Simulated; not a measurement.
Rigid (111) slab of InP, space group Fm-3m (No. 225):

```yaml
crystal:
  lattice:
    - [3.86019, 0.00000, 0.00000]
    - [-1.93010, 3.34302, 0.00000]
    - [0.00000, 0.00000, 24.87958]
  atoms:
    - { symbol: P, position: [0.33333, 0.66667, 0.34165] }
    - { symbol: In, position: [0.66667, 0.33333, 0.40499] }
    - { symbol: P, position: [0.00000, 0.00000, 0.46833] }
    - { symbol: In, position: [0.33333, 0.66667, 0.53146] }
    - { symbol: P, position: [0.66667, 0.33333, 0.59525] }
    - { symbol: In, position: [0.00000, 0.00000, 0.65389] }
```

Computed with DFT PBEsol, scalar-relativistic, plane waves, PAW. Plane waves to 420 eV, a k mesh through Γ of 9×9×1 on the computed 7-atom cell and Gaussian smearing (0.10 eV); no spin polarisation. A dipole correction removes the field between periodic images along c.

An adatom of F is held over the places (i/6, j/6) of the 1×1 surface cell, counted from the highest atom (In), and only its height relaxes; one adatom per 12.9 Å².

Question: What is the energy landscape, counted from the lowest point of this grid?

Answer: Energies in eV:

| i | j=0 | j=1 | j=2 | j=3 | j=4 | j=5 |
| --- | --- | --- | --- | --- | --- | --- |
| 0 | 0.44 | 0.40 | 0.27 | 0.19 | 0.27 | 0.40 |
| 1 | 0.40 | 0.40 | 0.28 | 0.08 | 0.08 | 0.28 |
| 2 | 0.27 | 0.35 | 0.27 | 0.08 | 0.00 | 0.08 |
| 3 | 0.19 | 0.38 | 0.38 | 0.19 | 0.08 | 0.08 |
| 4 | 0.27 | 0.38 | 0.60 | 0.38 | 0.27 | 0.28 |
| 5 | 0.40 | 0.35 | 0.38 | 0.38 | 0.35 | 0.40 |

Heights over the highest slab atom in Å:

```csv
i,j=0,j=1,j=2,j=3,j=4,j=5
0,1.93,1.82,1.51,1.21,1.51,1.82
1,1.82,1.82,1.61,1.21,1.21,1.61
2,1.51,1.62,1.51,1.21,0.99,1.21
3,1.21,1.29,1.29,1.21,1.21,1.21
4,1.51,1.29,1.22,1.29,1.51,1.61
5,1.82,1.62,1.29,1.29,1.62,1.82
```

Spin polarisation was left out, and a magnetic state may lie lower.

The reference crystal is the rock-salt form of InP, which isn't its usual structure.

Wall-clock times, where recorded: PBEsol cell relaxation (2 atoms), 14 s; PBEsol relaxation (11 runs, 6 to 7 atoms), 45 s to 3 min each. They ran on 2 threads of various Arm Neoverse and Intel Xeon processors. Launch command of the longest: `dft run input.yaml --threads 2 --pin off --max-ram 5120MiB --backend cpu --events-out ev --progress --plain --runs-dir out`. The times give a sense of scale, and aren't a controlled comparison. The hosts were shared, so the times are rough. The program was a development build.
